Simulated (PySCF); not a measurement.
## Data sheet of BiI2 (SMILES [I][Bi][I], multiplicity 2)

**Molecular properties.** Dipole moment: 2.84 D (CAM-B3LYP/def2-TZVPD, PySCF) [1]. Dipole moment: 2.37 D (PBE/def2-TZVPD, PySCF) [1]. Dipole moment: 2.78 D (PBE0/def2-TZVPD, PySCF) [2]. Mean static polarisability: 126 bohr³ (CAM-B3LYP/def2-TZVPD, PySCF) [1]. Mean static polarisability: 133 bohr³ (PBE/def2-TZVPD, PySCF) [1]. Mean static polarisability: 129 bohr³ (PBE0/def2-TZVPD, PySCF) [2].

[1] gas phase, geometry PBE0-D3(BJ)/def2-SVP. [2] gas phase, geometry B3LYP-D3(BJ)/def2-SVP.

Each value carries the errors of the level beside it; levels differ from row to row.
